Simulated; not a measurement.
**Understanding AcBi, relaxed from a CuPt-type start to space group Fm-3m (read at 0.02 Å) from first principles**

Method: r²SCAN, scalar-relativistic; no spin polarisation; PAW, 600 eV, 8×8×8 k-mesh, Gaussian smearing of 0.05 eV. The datasets are the program's generated set soft_2.

The structure was built from a prototype; whether the compound forms in it isn't claimed.

The relaxed structure (symmetry read at 0.01 Å). Symmetry: Fm-3m, No. 225, cubic system. The conventional cell has a = 6.905 Å, b = 6.905 Å, c = 6.905 Å, α = 90.00°, β = 90.00°, γ = 90.00°. Ac (site symmetry m-3m) has 6 Bi at 3.45 Å as nearest neighbours. Bi (site symmetry m-3m) is surrounded by 6 Ac at 3.45 Å. (Neighbours are counted to 15 % beyond the shortest distance.)

Results at this level of theory:

| Item | Value |
| --- | --- |
| Volume | 41.14 Å³/atom |
| Band gap | 0.04 eV (close to the smearing width) |
| Smallest direct gap | 0.55 eV |
| Bader charges | Ac 1.75; Bi -1.75 e |
| f electrons (orthogonalised atomic orbitals) | Ac 0.36 |
| Formation energy from the elements (0 K, uncorrected) | -1.30 eV/atom |
| Bulk modulus (Birch–Murnaghan) | 47 GPa |
| Pressure derivative B0′ | 4.1 |

Problem. Should it be a metal or an insulator?

Solution. Formal charges Ac³⁺, Bi³⁻ balance and leave closed shells on every ion, so a gap is expected, but the run's is only 0.04 eV, under the smearing width; semilocal functionals make gaps too small.

Problem. How ionic is it?

Solution. Bader charges against formal ones: Ac +1.75 (+3), Bi −1.75 (−3). The cations give up 58 % of the formal charge; Bader charges stay under formal ones because the anions' density reaches into the cations' basins, the more so the higher the formal charge and the softer the anion.

Problem. How stiff is it, in energy terms?

Solution. B0·V0 = 46.7 GPa × 41.13 Å³ = 12.00 eV/atom sets the scale: near the minimum ΔE ≈ ½ B0 V0 x², with x = V/V0 − 1, and a pressure of 0.5 GPa squeezes the volume by about 1 %. At the ends of the curve: x = −4.0 % predicts 9.5 meV/atom and the run gives 10.1; x = +7.0 % predicts 29.6 meV/atom and the run gives 26.4. Compression costs more and expansion less than the parabola says, since the crystal stiffens as it shrinks; B0′ measures that.

No spin–orbit coupling, a notable omission for heavy elements. Spin–orbit coupling shifts the heavy anion's p levels by more than this gap and may close it.

Wall-clock times with 2 atoms in the input, where recorded: r2SCAN fixed-volume relaxation (5 runs), 17 to 25 s each; r2SCAN single point, 26 s. They ran on 2 threads (processor not recorded). This isn't a like-for-like benchmark. The program was a development build.
